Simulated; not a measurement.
MoRu: computed property card

MoRu:
```cif
data_Mo4Ru4
_chemical_formula_sum 'Ru4 Mo4'
_space_group_name_H-M_alt 'Fm-3m'
_space_group_IT_number 225
_space_group_name_Hall '-F 4 2 3'
_cell_length_a 5.04318
_cell_length_b 5.04318
_cell_length_c 5.04318
_cell_angle_alpha 90.000
_cell_angle_beta 90.000
_cell_angle_gamma 90.000
loop_
_atom_site_label
_atom_site_type_symbol
_atom_site_symmetry_multiplicity
_atom_site_Wyckoff_symbol
_atom_site_fract_x
_atom_site_fract_y
_atom_site_fract_z
_atom_site_occupancy
Ru1 Ru 4 a 0.00000 0.00000 0.00000 1
Mo1 Mo 4 b 0.50000 0.50000 0.50000 1
```
(The calculation used a cell of 2 atoms; values per cell refer to that cell.)

Space group Fm-3m (No. 225), rock salt; conventional cell a = b = c = 5.043 Å, α = β = γ = 90.00°.

Method: PBEsol (plane waves, PAW). Structure relaxed to zero pressure with the same functional. Other levels are named where they apply.

Cell and energy:

| Quantity | Result |
|---|---|
| Volume per atom | 16.03 Å³ |
| Density | 10.20 g/cm³ |
| Formation energy from the elements (no fitted shifts) | 0.95 eV/atom |

Electronic structure:

| Item | Value |
|---|---|
| Electronic character | metallic (no gap) |
| Density of states at the Fermi level | 0.94 states/eV per atom (mean over ±0.08 eV) |
| Gap with spin–orbit coupling | none (metallic) |

Mechanics:

| Item | Value |
|---|---|
| Bulk modulus (Birch–Murnaghan fit) | 236 GPa |
| Pressure derivative B′ | 4.4 |
| Elastic constants (relaxed ions, GPa) | C11 = 286, C12 = 211, C44 = -27.4 |
| Mechanical stability | unstable (C has a negative eigenvalue) |

Phonons:

| Property | Value |
|---|---|
| Highest zone-centre frequency | 92 cm⁻¹ |
| Zone-centre stability | no imaginary mode at Γ |

The start of the workflow was typed in or built on a structure type; neither database checked (COD, Materials Project) lists it. Its standing as an ambient phase is unchecked. Symmetry was held in the PBEsol relaxation. The run is not spin-polarised. Its formation energy is positive at this level, so the cell may be metastable or incomplete. As this level gives no gap, shear constants depend on the k-mesh and smearing (Fermi–Dirac, 0.1 eV here). As this level gives no gap, phonon frequencies hold no LO–TO term and depend on the k-mesh and smearing (Fermi–Dirac, 0.1 eV here). The references are the lowest solids computed at this level, not always the standard phases. Spin–orbit coupling is left out wherever it is not named.

Potentials: the earlier of the program's two PAW sets. The files were generated under PBE; for other functionals the program regenerates the frozen cores, and for LDA and PBEsol the local potential too.
